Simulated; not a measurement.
Input:

Input:
```yaml
crystal:
  lattice:
    - [3.8204532696, 0.0, 0.0]
    - [0.0, 3.8204532696, 0.0]
    - [0.0, 0.0, 8.4711697806]
  atoms:
    - { symbol: Zr, position: [0.5, 0.0, 0.2482999206] }
    - { symbol: Zr, position: [0.0, 0.5, 0.7517000794] }
    - { symbol: Ge, position: [0.0, 0.0, 0.0] }
    - { symbol: Ge, position: [0.5, 0.5, 0.0] }
    - { symbol: Te, position: [0.5, 0.0, 0.6203504914] }
    - { symbol: Te, position: [0.0, 0.5, 0.3796495086] }
kpoints:
  mp_grid: { grid: [11, 11, 5] }
basis: { xc_grid: 2 }
hamiltonian:
  xc: lda
  pseudopotentials: { kind: paw }
scf:
  occupations: { method: gaussian, width: 0.05 }
relax:
  f_tol: 0.002
  max_steps: 60
  cell: { stress_tol: 0.008 }
output: { eigenvalues: true }
```

Output (shortened):

```
Pseudopotential: Zr, paw, valence charge 12
Pseudopotential: Ge, paw, valence charge 14
Pseudopotential: Te, paw, valence charge 16
Functional definition: SPW92
Crystal: 6 atoms, lattice volume = 123.644 Å³
Basis set: ecut = 420 eV, 2397 PW (Γ), exchange–correlation on 54×54×120 points (8 copies of the dense FFT grid, shifted against one another)
Bands: 51, of which v1, the nominal top of the filled ones, is band 42 counted from 1 (41 counted from 0)
Symmetry: 16 space group operations
Space group: P4/nmm (ITA 129), of the structure as read, at distance tolerance 5.0e-5 Å
k-points: 63 of 605
SCF iter   1: F=—  HF=-30246.118261 eV  |F-HF|=—  |Δ(HF+E_count)|=         —  Δρ=6.33e-3  dr2=4.42e-2  ethr=1.77e-3  ⟨swp⟩=7.3  Hψ=13446  notcnv=0
preconditioner: auto → Kerker (q_TF=auto, 2.558 Å⁻¹)
SCF iter   2: F=—  HF=-30246.111702 eV  |F-HF|=—  |Δ(HF+E_count)|=   6.56e-3  Δρ=3.55e-3  dr2=2.11e-2  ethr=5.26e-5  ⟨swp⟩=1.2  Hψ=3732  notcnv=0  defer=13
SCF iter   3: F=—  HF=-30246.109248 eV  |F-HF|=—  |Δ(HF+E_count)|=   2.45e-3  Δρ=8.86e-4  dr2=3.67e-3  ethr=2.51e-5  ⟨swp⟩=2.9  Hψ=5479  notcnv=0  defer=13
SCF iter   4: F=—  HF=-30246.108363 eV  |F-HF|=—  |Δ(HF+E_count)|=   8.86e-4  Δρ=4.25e-4  dr2=6.76e-4  ethr=4.36e-6  ⟨swp⟩=2.0  Hψ=4582  notcnv=0  defer=13
SCF iter   5: F=—  HF=-30246.108246 eV  |F-HF|=—  |Δ(HF+E_count)|=   1.17e-4  Δρ=1.21e-4  dr2=7.58e-5  ethr=8.05e-7  ⟨swp⟩=2.5  Hψ=4617  notcnv=0  defer=13
SCF iter   6: F=—  HF=-30246.108234 eV  |F-HF|=—  |Δ(HF+E_count)|=   1.18e-5  Δρ=5.39e-5  dr2=1.17e-5  ethr=9.02e-8  ⟨swp⟩=2.0  Hψ=4711  notcnv=0  defer=13
SCF iter   7: F=—  HF=-30246.108231 eV  |F-HF|=—  |Δ(HF+E_count)|=   2.71e-6  Δρ=2.10e-5  dr2=8.96e-7  ethr=1.40e-8  ⟨swp⟩=2.0  Hψ=3729  notcnv=0  defer=13
SCF iter   8: F=-30246.108231 eV  HF=-30246.108231 eV  |F-HF|=2.39e-8  |Δ(HF+E_count)|=   1.97e-7  Δρ=4.78e-6  dr2=3.54e-8  ethr=1.19e-10  ⟨swp⟩=8.2  Hψ=14278  notcnv=0
SCF 1 converged in 8 iterations: F = -30246.108231 eV  dr2 = 3.54e-8
relax step   1: F+E_penalty+E_count = -30246.10823088 eV  Δ(F+E_penalty+E_count) = +0.000e0 eV  max|allowed force component| = 6.928e-3 eV/Å  Δτ_max = 0.0000 Å  P = +0.025 GPa  Ω = 123.644 Å³  (8 SCF iters, dr2 threshold 1.00e-7 eV, accepted)
Crystal: 6 atoms, lattice volume = 123.734 Å³
Basis set: ecut = 420 eV, 2405 PW (Γ), exchange–correlation on 54×54×120 points (8 copies of the dense FFT grid, shifted against one another)
iter 1 solved again at ethr=2.05e-7 eV; its pass at ethr=3.10e-3 eV (dr2=1.72e-4 eV) is discarded
SCF iter   1: F=—  HF=-30246.108226 eV  |F-HF|=—  |Δ(HF+E_count)|=         —  Δρ=2.14e-4  dr2=1.96e-4  ethr=2.05e-7  ⟨swp⟩=2.8  Hψ=13752  notcnv=0
preconditioner: auto → Kerker (q_TF=auto, 2.558 Å⁻¹)
SCF iter   2: F=—  HF=-30246.108204 eV  |F-HF|=—  |Δ(HF+E_count)|=   2.21e-5  Δρ=1.21e-4  dr2=8.14e-5  ethr=2.05e-7  ⟨swp⟩=1.0  Hψ=3214  notcnv=0
SCF iter   3: F=—  HF=-30246.108189 eV  |F-HF|=—  |Δ(HF+E_count)|=   1.55e-5  Δρ=3.32e-5  dr2=7.63e-6  ethr=9.70e-8  ⟨swp⟩=2.0  Hψ=3822  notcnv=0
SCF iter   4: F=—  HF=-30246.108183 eV  |F-HF|=—  |Δ(HF+E_count)|=   5.31e-6  Δρ=1.86e-5  dr2=9.39e-7  ethr=9.08e-9  ⟨swp⟩=2.0  Hψ=4726  notcnv=0
SCF iter   5: F=—  HF=-30246.108183 eV  |F-HF|=—  |Δ(HF+E_count)|=   3.45e-7  Δρ=9.63e-6  dr2=2.68e-7  ethr=1.12e-9  ⟨swp⟩=2.0  Hψ=4665  notcnv=0
SCF iter   6: F=-30246.108183 eV  HF=-30246.108183 eV  |F-HF|=1.40e-8  |Δ(HF+E_count)|=   4.67e-8  Δρ=2.70e-6  dr2=1.66e-8  ethr=4.44e-11  ⟨swp⟩=3.8  Hψ=12739  notcnv=0
SCF 2 converged in 6 iterations: F = -30246.108183 eV  dr2 = 1.66e-8
relax step   2: F+E_penalty+E_count = -30246.10818288 eV  Δ(F+E_penalty+E_count) = +4.800e-5 eV  max|allowed force component| = 2.965e-2 eV/Å  Δτ_max = 0.0032 Å  P = -0.064 GPa  Ω = 123.734 Å³  energy of the carried Pulay correction = -2.173e-5 eV  (6 SCF …
Crystal: 6 atoms, lattice volume = 123.668 Å³
iter 1 solved again at ethr=7.33e-8 eV; its pass at ethr=3.10e-3 eV (dr2=6.16e-5 eV) is discarded
SCF iter   1: F=—  HF=-30246.108313 eV  |F-HF|=—  |Δ(HF+E_count)|=         —  Δρ=1.30e-4  dr2=6.85e-5  ethr=7.33e-8  ⟨swp⟩=2.6  Hψ=13731  notcnv=0
preconditioner: auto → Kerker (q_TF=auto, 2.558 Å⁻¹)
SCF iter   2: F=—  HF=-30246.108308 eV  |F-HF|=—  |Δ(HF+E_count)|=   5.00e-6  Δρ=6.88e-5  dr2=2.65e-5  ethr=7.33e-8  ⟨swp⟩=1.0  Hψ=3213  notcnv=0
SCF iter   3: F=—  HF=-30246.108300 eV  |F-HF|=—  |Δ(HF+E_count)|=   7.67e-6  Δρ=2.03e-5  dr2=3.07e-6  ethr=3.15e-8  ⟨swp⟩=2.0  Hψ=3792  notcnv=0
SCF iter   4: F=—  HF=-30246.108300 eV  |F-HF|=—  |Δ(HF+E_count)|=   7.04e-8  Δρ=1.14e-5  dr2=3.40e-7  ethr=3.65e-9  ⟨swp⟩=2.0  Hψ=4726  notcnv=0
SCF iter   5: F=—  HF=-30246.108300 eV  |F-HF|=—  |Δ(HF+E_count)|=   1.48e-7  Δρ=5.80e-6  dr2=9.17e-8  ethr=4.05e-10  ⟨swp⟩=2.0  Hψ=4671  notcnv=0
SCF iter   6: F=—  HF=-30246.108300 eV  |F-HF|=—  |Δ(HF+E_count)|=   1.64e-8  Δρ=1.62e-6  dr2=5.40e-9  ethr=1.09e-10  ⟨swp⟩=2.0  Hψ=3775  notcnv=0
SCF iter   7: F=—  HF=-30246.108300 eV  |F-HF|=—  |Δ(HF+E_count)|=   1.36e-9  Δρ=4.07e-7  dr2=4.40e-10  ethr=6.43e-12  ⟨swp⟩=2.0  Hψ=4676  notcnv=0
SCF iter   8: F=—  HF=-30246.108300 eV  |F-HF|=—  |Δ(HF+E_count)|=  7.28e-11  Δρ=1.20e-7  dr2=2.30e-11  ethr=1.00e-12  ⟨swp⟩=1.5  Hψ=3271  notcnv=0
SCF iter  10: F=-30246.108300 eV  HF=-30246.108300 eV  |F-HF|=7.28e-12  |Δ(HF+E_count)|=  1.09e-11  Δρ=8.90e-9  dr2=1.27e-13  ethr=1.00e-12  ⟨swp⟩=5.0  Hψ=11836  notcnv=0
SCF 3 converged in 10 iterations: F = -30246.108300 eV  dr2 = 1.27e-13
relax step   3: F+E_penalty+E_count = -30246.10830011 eV  Δ(F+E_penalty+E_count) = -6.923e-5 eV  max|allowed force component| = 2.337e-3 eV/Å  Δτ_max = 0.0009 Å  P = +0.006 GPa  Ω = 123.668 Å³  energy of the carried Pulay correction = -5.704e-6 eV  (10 SCF iters, accepted)
Crystal: 6 atoms, lattice volume = 123.678 Å³
iter 1 solved again at ethr=1.09e-8 eV; its pass at ethr=3.10e-3 eV (dr2=9.12e-6 eV) is discarded
SCF iter   1: F=—  HF=-30246.108315 eV  |F-HF|=—  |Δ(HF+E_count)|=         —  Δρ=7.60e-5  dr2=1.09e-5  ethr=1.09e-8  ⟨swp⟩=3.0  Hψ=13721  notcnv=0
preconditioner: auto → Kerker (q_TF=auto, 2.558 Å⁻¹)
SCF iter   2: F=—  HF=-30246.108310 eV  |F-HF|=—  |Δ(HF+E_count)|=   4.65e-6  Δρ=4.68e-5  dr2=4.89e-6  ethr=1.09e-8  ⟨swp⟩=1.0  Hψ=3214  notcnv=0
SCF iter   3: F=—  HF=-30246.108310 eV  |F-HF|=—  |Δ(HF+E_count)|=   1.17e-7  Δρ=6.70e-6  dr2=1.70e-7  ethr=5.82e-9  ⟨swp⟩=2.0  Hψ=3854  notcnv=0
SCF iter   4: F=—  HF=-30246.108310 eV  |F-HF|=—  |Δ(HF+E_count)|=   3.30e-8  Δρ=3.45e-6  dr2=2.99e-8  ethr=2.02e-10  ⟨swp⟩=2.0  Hψ=4729  notcnv=0
SCF iter   5: F=—  HF=-30246.108310 eV  |F-HF|=—  |Δ(HF+E_count)|=   8.75e-9  Δρ=1.47e-6  dr2=9.37e-9  ethr=3.55e-11  ⟨swp⟩=2.0  Hψ=4666  notcnv=0
SCF iter   6: F=-30246.108310 eV  HF=-30246.108310 eV  |F-HF|=9.97e-10  |Δ(HF+E_count)|=   1.57e-9  Δρ=6.62e-7  dr2=1.39e-9  ethr=4.57e-12  ⟨swp⟩=4.1  Hψ=9730  notcnv=0
SCF 4 converged in 6 iterations: F = -30246.108310 eV  dr2 = 1.39e-9
relax step   4: F+E_penalty+E_count = -30246.10831004 eV  Δ(F+E_penalty+E_count) = -9.931e-6 eV  max|allowed force component| = 1.034e-3 eV/Å  Δτ_max = 0.0006 Å  P = +0.003 GPa  Ω = 123.678 Å³  energy of the carried Pulay correction = -8.142e-6 eV  (6 SCF …
Crystal: 6 atoms, lattice volume = 123.678 Å³
iter 1 solved again at ethr=1.09e-7 eV; its pass at ethr=3.10e-3 eV (dr2=9.17e-5 eV) is discarded
SCF iter   1: F=—  HF=-30246.108305 eV  |F-HF|=—  |Δ(HF+E_count)|=         —  Δρ=9.97e-5  dr2=2.54e-7  ethr=1.09e-7  ⟨swp⟩=3.0  Hψ=22617  notcnv=0
preconditioner: auto → Kerker (q_TF=auto, 2.558 Å⁻¹)
SCF iter   2: F=—  HF=-30246.108312 eV  |F-HF|=—  |Δ(HF+E_count)|=   6.87e-6  Δρ=5.06e-5  dr2=6.59e-8  ethr=3.03e-10  ⟨swp⟩=2.0  Hψ=3499  notcnv=0
SCF iter   3: F=—  HF=-30246.108314 eV  |F-HF|=—  |Δ(HF+E_count)|=   2.09e-6  Δρ=1.95e-7  dr2=2.31e-10  ethr=7.84e-11  ⟨swp⟩=1.0  Hψ=3213  notcnv=0
SCF iter   4: F=—  HF=-30246.108314 eV  |F-HF|=—  |Δ(HF+E_count)|=  2.91e-11  Δρ=1.08e-7  dr2=8.49e-11  ethr=1.00e-12  ⟨swp⟩=1.9  Hψ=3625  notcnv=0
SCF iter   5: F=—  HF=-30246.108314 eV  |F-HF|=—  |Δ(HF+E_count)|=  3.64e-12  Δρ=7.22e-8  dr2=2.33e-11  ethr=1.00e-12  ⟨swp⟩=1.0  Hψ=3213  notcnv=0
SCF iter   6: F=—  HF=-30246.108314 eV  |F-HF|=—  |Δ(HF+E_count)|=  1.82e-11  Δρ=1.54e-8  dr2=1.57e-12  ethr=1.00e-12  ⟨swp⟩=1.0  Hψ=3213  notcnv=0
SCF iter   7: F=-30246.108314 eV  HF=-30246.108314 eV  |F-HF|=3.64e-12  |Δ(HF+E_count)|=  3.64e-12  Δρ=7.64e-9  dr2=5.23e-14  ethr=1.00e-12  ⟨swp⟩=5.2  Hψ=11882  notcnv=0
SCF 5 converged in 7 iterations: F = -30246.108314 eV  dr2 = 5.23e-14
relax step   5: F+E_penalty+E_count = -30246.10831424 eV  Δ(F+E_penalty+E_count) = -4.195e-6 eV  max|allowed force component| = 1.037e-3 eV/Å  Δτ_max = 0.0000 Å  P = +0.004 GPa  Ω = 123.678 Å³  stress off target by 6.25e-3 GPa  SCF on the basis re-selected at …
basis re-selected at this cell: Δ(F+E_penalty+E_count) = -4.195e-6 eV, ΔP = +0.000 GPa vs the last step
the relaxation is at rest under the 16 symmetry operations that the run kept from its start: a minimum is not shown …
SCF converged after 7 iterations
Stability not checked: this state was not tested for a lower state beside it, because too few of the mixer's solves of this state at the end of the SCF gave a …
Free energy (F): -30246.108314 eV
Harris-Foulkes:  -30246.108314 eV  (|F-HF|=3.64e-12)
Internal energy: -30246.106264 eV  (E = F + TS)
E sigma→0 (E₀):  -30246.107289 eV
Entropy (-TS):   -0.002050 eV (-0.342 meV/atom)
Fermi energy:    14.214530 eV
--- Per-component energies (eV) ---
  E_band       = -707.842101
  E_kinetic    = 1265.099043
  E_local      = -7390.816263  (includes V_loc(G=0)·N_el)
  E_nonlocal   = 402.057005
  E_hartree    = 3657.109161
  E_xc         = -726.427035
  E_vxc        = -730.915288  (∫ρ·V_xc dr)
  E_paw        = -18602.048728  (= ΣΔE_a)
  E_vpaw       = -1567.485275  (= ΣTr[D̂ρ^β])
  E_aug_tail   = 0.000357  (compensation charges beyond the density's cutoff)
  E_ewald      = -8856.994581
  E_core_change = 5.914777  (= ΣΔE_core)
  E_smearing   = -0.002050  (= −TS)
  E_closure    = 0.000000  (closes the sum)
  Σ components = -30246.108314   (vs F -30246.108314, Δ=0.00e0)
  [band-id]    e_kinetic+e_local+e_nonlocal+2·e_hartree+e_vxc+e_vpaw+e_augmentation_tail = -707.842100   (vs E_band -707.842101, Δ=1.09e-6)
--- Forces (eV/Å), atoms counted from 1 ---
  atom   1  Zr     0.00000000     0.00000000     0.00033869
  atom   2  Zr     0.00000000     0.00000000    -0.00033869
  atom   3  Ge     0.00000000     0.00000000     0.00000000
  atom   4  Ge     0.00000000     0.00000000     0.00000000
  atom   5  Te     0.00000000     0.00000000     0.00103695
  atom   6  Te     0.00000000     0.00000000    -0.00103695
  max |Σ_I F_I| component: 0.00e0 eV/Å
--- Stress (GPa, compression-positive) ---
        0.002211       0.000000       0.000000
        0.000000       0.002211       0.000000
        0.000000       0.000000       0.006249
  P = ⅓ Tr σ = 0.0036 GPa (0.036 kbar)
--- Band table (eV; the first three rows and the last of 63) ---
  k-point 0: bands = ["-34.9728", "-34.9724", "-22.9781", "-22.9624", "-22.9611", "-22.9548", "-22.9548", "-22.9520", "-22.9468", "-22.9355", "-22.9355", "-22.9339", "-13.1057", "-13.0789", "-13.0789", "-13.0779", "-13.0779", "-13.0777", "-10.4222", …
  k-point 1: bands = ["-34.9728", "-34.9724", "-22.9781", "-22.9624", "-22.9612", "-22.9548", "-22.9548", "-22.9520", "-22.9468", "-22.9355", "-22.9355", "-22.9339", "-13.1033", "-13.0802", "-13.0800", "-13.0800", "-13.0768", "-13.0768", "-10.4222", …
  k-point 2: bands = ["-34.9727", "-34.9725", "-22.9781", "-22.9624", "-22.9612", "-22.9548", "-22.9548", "-22.9520", "-22.9468", "-22.9355", "-22.9355", "-22.9339", "-13.0975", "-13.0860", "-13.0809", "-13.0809", "-13.0758", "-13.0758", "-10.4222", …
  k-point 62: bands = ["-34.9619", "-34.9619", "-22.9740", "-22.9736", "-22.9596", "-22.9589", "-22.9450", "-22.9449", "-22.9359", "-22.9352", "-22.9350", "-22.9347", "-13.1768", "-13.1761", "-13.1722", "-13.1717", "-13.0634", "-13.0632", "-10.3181", …
--- Relaxed structure (4 steps of the walk, 3 accepted, 1 SCFs on fresh bases) ---
  F+E_penalty+E_count = -30246.10831424 eV   max|allowed force component| = 1.037e-3 eV/Å   (the final SCF, on the basis selected at the relaxed cell)
  cell:  # Å, volume = 123.6777 Å³
    - [3.818277141023008, 0.0, 0.0]
    - [0.0, 3.818277141023008, 0.0]
    - [0.0, 0.0, 8.483134730845823]
  atoms:
    - { symbol: Zr, position: [0.49999999999999994, 0.0, 0.2481195526917409] }
    - { symbol: Zr, position: [0.0, 0.49999999999999994, 0.7518804473082591] }
    - { symbol: Ge, position: [0.0, 0.0, 0.0] }
    - { symbol: Ge, position: [0.49999999999999994, 0.49999999999999994, 0.0] }
    - { symbol: Te, position: [0.49999999999999994, 0.0, 0.6203437740125213] }
    - { symbol: Te, position: [0.0, 0.49999999999999994, 0.37965622598747867] }
```

Cost: about 110 core-seconds (a rough figure) on shared cores.

The first step of the workflow began from a Materials Project structure, measured or hypothetical; the Crystallography Open Database files this formula in space group No. 129, but the cells were not matched. Its standing as an ambient phase is unchecked. The LDA relaxation kept the symmetry of its start; whether a distortion lowers the energy is not shown. The run is not spin-polarised. Spin–orbit coupling is left out wherever it is not named.

Potentials: the later of the program's two PAW sets.

The program is a plane-wave DFT code.
